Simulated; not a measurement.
Input:

Input:
```yaml
crystal:
  lattice:
    - [0.0, 3.2372985436, 3.2372985436]
    - [3.2372985436, 0.0, 3.2372985436]
    - [3.2372985436, 3.2372985436, 0.0]
  atoms:
    - { symbol: Sn, position: [0.75, 0.75, 0.75] }
    - { symbol: Sn, position: [0.25, 0.25, 0.25] }
    - { symbol: Pt, position: [0.0, 0.0, 0.0] }
kpoints:
  mp_grid: { grid: [11, 11, 11] }
hamiltonian:
  xc: r2scan
  pseudopotentials: { kind: paw }
scf:
  occupations: { method: gaussian, width: 0.1 }
relax:
  f_tol: 0.01
  max_steps: 60
  cell: { stress_tol: 0.008 }
output: { eigenvalues: true }
```

Output (shortened):

```
Pseudopotential: Sn, paw, valence charge 14
Pseudopotential: Pt, paw, valence charge 18
Functional definition: r2SCAN
Crystal: 3 atoms, lattice volume = 67.854 Å³
Basis set: ecut = 500 eV, 1759 PW (Γ), exchange–correlation on 144×144×144 points (64 copies of the dense FFT grid, shifted against one another)
Bands: 28, of which v1, the nominal top of the filled ones, is band 23 counted from 1 (22 counted from 0)
Symmetry: 48 space group operations
Space group: Fm-3m (ITA 225), of the structure as read, at distance tolerance 4.1e-5 Å
k-points: 56 of 1331
SCF iter   1: F=—  HF=-24615.399797 eV  |F-HF|=—  |Δ(HF+E_count)|=         —  Δρ=1.22e-2  dr2=1.66e-1  dr2_τ=2.73e-2  ethr=1.77e-3  ⟨swp⟩=6.1  Hψ=6668  notcnv=0
preconditioner: auto → none
SCF iter   2: F=—  HF=-24615.431124 eV  |F-HF|=—  |Δ(HF+E_count)|=   3.13e-2  Δρ=1.47e-2  dr2=2.30e-1  dr2_τ=3.68e-2  ethr=3.61e-4  ⟨swp⟩=2.0  Hψ=2693  notcnv=0  defer=41
SCF iter   3: F=—  HF=-24615.386735 eV  |F-HF|=—  |Δ(HF+E_count)|=   4.44e-2  Δρ=3.25e-3  dr2=3.73e-3  dr2_τ=5.41e-5  ethr=3.61e-4  ⟨swp⟩=2.0  Hψ=2154  notcnv=0  defer=41
SCF iter   4: F=—  HF=-24615.386520 eV  |F-HF|=—  |Δ(HF+E_count)|=   2.15e-4  Δρ=6.38e-4  dr2=6.89e-4  dr2_τ=3.54e-5  ethr=8.11e-6  ⟨swp⟩=2.2  Hψ=2647  notcnv=0  defer=40
SCF iter   5: F=—  HF=-24615.386395 eV  |F-HF|=—  |Δ(HF+E_count)|=   1.25e-4  Δρ=1.51e-4  dr2=3.18e-5  dr2_τ=1.14e-6  ethr=1.50e-6  ⟨swp⟩=2.0  Hψ=1766  notcnv=0  defer=40
SCF iter   6: F=—  HF=-24615.386390 eV  |F-HF|=—  |Δ(HF+E_count)|=   5.27e-6  Δρ=3.39e-5  dr2=9.21e-7  dr2_τ=8.95e-8  ethr=6.92e-8  ⟨swp⟩=2.0  Hψ=1961  notcnv=0  defer=40
SCF iter   7: F=-24615.386389 eV  HF=-24615.386389 eV  |F-HF|=5.27e-9  |Δ(HF+E_count)|=   2.13e-7  Δρ=4.52e-6  dr2=6.44e-9  dr2_τ=1.84e-9  ethr=2.17e-10  ⟨swp⟩=8.4  Hψ=7413  notcnv=0
SCF 1 converged in 7 iterations: F = -24615.386389 eV  dr2 = 6.44e-9
relax step   1: F+E_penalty+E_count = -24615.38638946 eV  Δ(F+E_penalty+E_count) = +0.000e0 eV  max|allowed force component| = 1.850e-17 eV/Å  Δτ_max = 0.0000 Å  P = +0.099 GPa  Ω = 67.854 Å³  (7 SCF iters, dr2 threshold 1.00e-7 eV, accepted)
Crystal: 3 atoms, lattice volume = 68.015 Å³
iter 1 solved again at ethr=1.28e-7 eV; its pass at ethr=3.10e-3 eV (dr2=5.89e-5 eV) is discarded
SCF iter   1: F=—  HF=-24615.386057 eV  |F-HF|=—  |Δ(HF+E_count)|=         —  Δρ=2.36e-4  dr2=5.65e-5  dr2_τ=2.06e-4  ethr=1.28e-7  ⟨swp⟩=2.0  Hψ=7465  notcnv=0
preconditioner: auto → none
SCF iter   2: F=—  HF=-24615.386360 eV  |F-HF|=—  |Δ(HF+E_count)|=   3.02e-4  Δρ=2.97e-4  dr2=1.00e-4  dr2_τ=1.50e-5  ethr=1.23e-7  ⟨swp⟩=2.0  Hψ=2829  notcnv=0
SCF iter   3: F=—  HF=-24615.386339 eV  |F-HF|=—  |Δ(HF+E_count)|=   2.08e-5  Δρ=8.24e-5  dr2=5.11e-6  dr2_τ=1.57e-7  ethr=1.23e-7  ⟨swp⟩=2.0  Hψ=1927  notcnv=0
SCF iter   4: F=—  HF=-24615.386340 eV  |F-HF|=—  |Δ(HF+E_count)|=   9.96e-7  Δρ=4.90e-5  dr2=2.52e-6  dr2_τ=1.75e-7  ethr=1.11e-8  ⟨swp⟩=2.1  Hψ=2816  notcnv=0
SCF iter   5: F=—  HF=-24615.386340 eV  |F-HF|=—  |Δ(HF+E_count)|=   3.27e-7  Δρ=2.01e-5  dr2=4.09e-7  dr2_τ=9.07e-9  ethr=5.49e-9  ⟨swp⟩=2.0  Hψ=1645  notcnv=0
SCF iter   6: F=—  HF=-24615.386339 eV  |F-HF|=—  |Δ(HF+E_count)|=   6.76e-8  Δρ=6.24e-6  dr2=3.71e-8  dr2_τ=1.38e-9  ethr=8.88e-10  ⟨swp⟩=2.0  Hψ=1700  notcnv=0
SCF iter   7: F=-24615.386339 eV  HF=-24615.386339 eV  |F-HF|=7.28e-12  |Δ(HF+E_count)|=   5.45e-9  Δρ=1.60e-7  dr2=8.35e-12  dr2_τ=1.17e-11  ethr=5.29e-11  ⟨swp⟩=4.8  Hψ=4940  notcnv=0
SCF 2 converged in 7 iterations: F = -24615.386339 eV  dr2 = 8.35e-12
relax step   2: F+E_penalty+E_count = -24615.38633948 eV  Δ(F+E_penalty+E_count) = +4.998e-5 eV  max|allowed force component| = 1.326e-16 eV/Å  Δτ_max = 0.0000 Å  P = -0.155 GPa  Ω = 68.015 Å³  energy of the carried Pulay correction = -2.125e-5 eV  (7 SCF …
Crystal: 3 atoms, lattice volume = 67.917 Å³
iter 1 solved again at ethr=4.84e-8 eV; its pass at ethr=3.10e-3 eV (dr2=2.23e-5 eV) is discarded
SCF iter   1: F=—  HF=-24615.386295 eV  |F-HF|=—  |Δ(HF+E_count)|=         —  Δρ=1.43e-4  dr2=2.08e-5  dr2_τ=7.71e-5  ethr=4.84e-8  ⟨swp⟩=2.0  Hψ=7464  notcnv=0
preconditioner: auto → none
SCF iter   2: F=—  HF=-24615.386414 eV  |F-HF|=—  |Δ(HF+E_count)|=   1.19e-4  Δρ=1.80e-4  dr2=3.64e-5  dr2_τ=5.48e-6  ethr=4.52e-8  ⟨swp⟩=2.0  Hψ=2829  notcnv=0
SCF iter   3: F=—  HF=-24615.386391 eV  |F-HF|=—  |Δ(HF+E_count)|=   2.31e-5  Δρ=3.78e-5  dr2=6.28e-7  dr2_τ=3.92e-8  ethr=4.52e-8  ⟨swp⟩=2.0  Hψ=1956  notcnv=0
SCF iter   4: F=—  HF=-24615.386400 eV  |F-HF|=—  |Δ(HF+E_count)|=   9.43e-6  Δρ=3.09e-5  dr2=1.03e-6  dr2_τ=6.99e-8  ethr=1.36e-9  ⟨swp⟩=2.0  Hψ=2854  notcnv=0
SCF iter   5: F=—  HF=-24615.386400 eV  |F-HF|=—  |Δ(HF+E_count)|=   1.62e-7  Δρ=5.51e-6  dr2=2.75e-8  dr2_τ=1.88e-9  ethr=1.36e-9  ⟨swp⟩=2.0  Hψ=1944  notcnv=0
SCF iter   6: F=—  HF=-24615.386400 eV  |F-HF|=—  |Δ(HF+E_count)|=   2.24e-9  Δρ=1.28e-6  dr2=1.45e-9  dr2_τ=1.14e-10  ethr=5.99e-11  ⟨swp⟩=2.0  Hψ=1898  notcnv=0
SCF iter   7: F=—  HF=-24615.386400 eV  |F-HF|=—  |Δ(HF+E_count)|=  1.78e-10  Δρ=2.18e-7  dr2=3.54e-11  dr2_τ=2.74e-12  ethr=3.15e-12  ⟨swp⟩=2.0  Hψ=2049  notcnv=0
SCF iter   8: F=-24615.386400 eV  HF=-24615.386400 eV  |F-HF|=7.28e-12  |Δ(HF+E_count)|=  1.09e-11  Δρ=1.69e-8  dr2=8.64e-14  dr2_τ=9.50e-14  ethr=1.00e-12  ⟨swp⟩=4.2  Hψ=7615  notcnv=0
SCF 3 converged in 8 iterations: F = -24615.386400 eV  dr2 = 8.64e-14
relax step   3: F+E_penalty+E_count = -24615.38640027 eV  Δ(F+E_penalty+E_count) = -1.080e-5 eV  max|allowed force component| = 1.696e-16 eV/Å  Δτ_max = 0.0000 Å  P =  0.000 GPa  Ω = 67.917 Å³  energy of the carried Pulay correction = -8.251e-6 eV  (8 SCF iters, accepted)
Crystal: 3 atoms, lattice volume = 67.917 Å³
iter 1 solved again at ethr=1.38e-8 eV; its pass at ethr=3.10e-3 eV (dr2=6.34e-6 eV) is discarded
SCF iter   1: F=—  HF=-24615.386399 eV  |F-HF|=—  |Δ(HF+E_count)|=         —  Δρ=8.52e-7  dr2=3.31e-10  dr2_τ=4.06e-10  ethr=1.38e-8  ⟨swp⟩=4.0  Hψ=11571  notcnv=0
preconditioner: auto → none
SCF iter   2: F=—  HF=-24615.386405 eV  |F-HF|=—  |Δ(HF+E_count)|=   6.14e-6  Δρ=1.08e-6  dr2=1.07e-9  dr2_τ=2.01e-10  ethr=7.20e-13 (applied; sched 1.00e-12)  ⟨swp⟩=3.4  Hψ=3396  notcnv=0
SCF iter   3: F=—  HF=-24615.386405 eV  |F-HF|=—  |Δ(HF+E_count)|=  2.00e-10  Δρ=3.99e-7  dr2=6.32e-11  dr2_τ=2.34e-11  ethr=1.00e-12  ⟨swp⟩=2.0  Hψ=1950  notcnv=0
SCF iter   4: F=—  HF=-24615.386405 eV  |F-HF|=—  |Δ(HF+E_count)|=    0.00e0  Δρ=2.18e-7  dr2=1.90e-11  dr2_τ=5.15e-12  ethr=1.37e-13 (applied; sched 1.00e-12)  ⟨swp⟩=1.0  Hψ=1568  notcnv=0
SCF iter   5: F=-24615.386405 eV  HF=-24615.386405 eV  |F-HF|=3.64e-12  |Δ(HF+E_count)|=  3.64e-12  Δρ=2.23e-8  dr2=3.43e-13  dr2_τ=7.18e-14  ethr=1.00e-12  ⟨swp⟩=4.2  Hψ=6823  notcnv=0
SCF 4 converged in 5 iterations: F = -24615.386405 eV  dr2 = 3.43e-13
relax step   4: F+E_penalty+E_count = -24615.38640478 eV  Δ(F+E_penalty+E_count) = -4.515e-6 eV  max|allowed force component| = 1.496e-16 eV/Å  Δτ_max = 0.0000 Å  P =  0.000 GPa  Ω = 67.917 Å³  stress off target by 2.65e-4 GPa  SCF on the basis re-selected at …
basis re-selected at this cell: Δ(F+E_penalty+E_count) = -4.515e-6 eV, ΔP = +0.000 GPa vs the last step
the relaxation is at rest under the 48 symmetry operations that the run kept from its start: a minimum is not shown …
SCF converged after 5 iterations
Stability not checked: this state was not tested for a lower state beside it, because too few of the mixer's solves of this state at the end of the SCF gave a …
Free energy (F): -24615.386405 eV
Harris-Foulkes:  -24615.386405 eV  (|F-HF|=3.64e-12)
Internal energy: -24615.383170 eV  (E = F + TS)
E sigma→0 (E₀):  -24615.384787 eV
Entropy (-TS):   -0.003235 eV (-1.078 meV/atom)
Fermi energy:    14.045912 eV
--- Per-component energies (eV) ---
  E_band       = -419.816768
  E_kinetic    = 1013.258696
  E_local      = -3857.054028  (includes V_loc(G=0)·N_el)
  E_nonlocal   = 136.077868
  E_hartree    = 1916.608346
  E_xc         = -999.965499
  E_vxc        = -548.309155  (∫ρ·V_xc dr)
  E_paw        = -17802.697365  (= ΣΔE_a)
  E_vpaw       = -1032.334482  (= ΣTr[D̂ρ^β])
  E_aug_tail   = 0.000144  (compensation charges beyond the density's cutoff)
  E_vtau       = 35.327493  (kinetic-family band-sum trace: ∫τ·v_τ [+ j·A + Jᵃ·Aᵃ] dr)
  E_ewald      = -5022.850477
  E_core_change = 1.239145  (= ΣΔE_core)
  E_smearing   = -0.003235  (= −TS)
  E_closure    =  0.000000  (closes the sum)
  Σ components = -24615.386405   (vs F -24615.386405, Δ=0.00e0)
  [band-id]    e_kinetic+e_local+e_nonlocal+2·e_hartree+e_vxc+e_vpaw+e_augmentation_tail+e_vtau = -419.816772   (vs E_band -419.816768, Δ=-3.62e-6)
--- Forces (eV/Å), atoms counted from 1 ---
  atom   1  Sn     0.00000000     0.00000000     0.00000000
  atom   2  Sn     0.00000000     0.00000000     0.00000000
  atom   3  Pt     0.00000000     0.00000000     0.00000000
  max |Σ_I F_I| component: 4.63e-17 eV/Å
--- Stress (GPa, compression-positive) ---
       -0.000265       0.000000       0.000000
        0.000000      -0.000265       0.000000
        0.000000       0.000000      -0.000265
  P = ⅓ Tr σ = -0.0003 GPa (-0.003 kbar)
--- Band table (eV; the first three rows and the last of 56) ---
  k-point 0: bands = ["-86.9704", "-40.5969", "-40.5969", "-40.5969", "-8.6178", "-8.6178", "-8.5164", "-8.5164", "-8.5164", "-8.3750", "-8.3750", "-8.3750", "-8.2584", "-8.2584", "1.9396", "8.6157", "8.6157", "8.6157", "10.3012", "10.3012", "11.2695", …
  k-point 1: bands = ["-86.9704", "-40.5970", "-40.5969", "-40.5969", "-8.6106", "-8.6106", "-8.5154", "-8.5134", "-8.5134", "-8.3777", "-8.3777", "-8.3768", "-8.2660", "-8.2660", "2.0410", "8.3157", "8.6604", "8.6604", "10.2790", "10.2790", "11.5786", …
  k-point 2: bands = ["-86.9704", "-40.5971", "-40.5969", "-40.5969", "-8.5897", "-8.5897", "-8.5112", "-8.5047", "-8.5047", "-8.3855", "-8.3855", "-8.3829", "-8.2879", "-8.2879", "2.3413", "7.6800", "8.7807", "8.7807", "10.2321", "10.2321", "12.0009", …
  k-point 55: bands = ["-86.9704", "-40.5974", "-40.5973", "-40.5971", "-8.5386", "-8.5295", "-8.5034", "-8.4797", "-8.4413", "-8.4389", "-8.4136", "-8.3955", "-8.3544", "-8.3397", "5.6661", "5.6693", "7.7138", "8.5982", "9.9657", "10.1841", "10.3357", …
--- Relaxed structure (3 steps of the walk, 2 accepted, 1 SCFs on fresh bases) ---
  F+E_penalty+E_count = -24615.38640478 eV   max|allowed force component| = 1.496e-16 eV/Å   (the final SCF, on the basis selected at the relaxed cell)
  cell:  # Å, volume = 67.9167 Å³
    - [0.0, 3.2382879789378585, 3.2382879789378585]
    - [3.2382879789378585, 0.0, 3.2382879789378585]
    - [3.2382879789378585, 3.2382879789378585, 0.0]
  atoms:
    - { symbol: Sn, position: [0.7499999999999999, 0.7499999999999999, 0.7499999999999999] }
    - { symbol: Sn, position: [0.24999999999999997, 0.24999999999999997, 0.24999999999999997] }
    - { symbol: Pt, position: [0.0, 0.0, 0.0] }
```

Cost: roughly 60 core-seconds on shared cores.

The first step of the workflow began from a Materials Project structure, measured or hypothetical; the Crystallography Open Database files this formula in space group No. 225, but the cells were not matched. Its standing as an ambient phase is unchecked. Symmetry was held in the r²SCAN relaxation; whether a distortion lowers the energy is not shown. No spin polarisation was allowed. Scalar-relativistic: spin–orbit coupling is off unless named, which matters more the heavier the elements.

Potentials: the later of the program's two PAW sets.

The program is a plane-wave DFT code.
